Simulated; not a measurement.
Question: CaTiO$_{3}$ (cubic perovskite, space group No. 221) is relaxed with PBE in a plane-wave PAW code. What lattice parameters of the conventional cell result?

Answer: a = 3.882 Å.

Question: Is it a metal or does it have a gap at this level?

Answer: A gap of 1.89 eV, indirect.

Space group Pm-3m (cubic perovskite). A made-up cell: these elements were put on the sites of a structure type; the Crystallography Open Database files this formula in space group No. 221, but the cells were not matched. Its standing as an ambient phase is unchecked. The cell was relaxed with PBE under the symmetry of its start; whether a distortion lowers the energy is not shown. The run is not spin-polarised.

Potentials: the later of the program's two PAW sets.
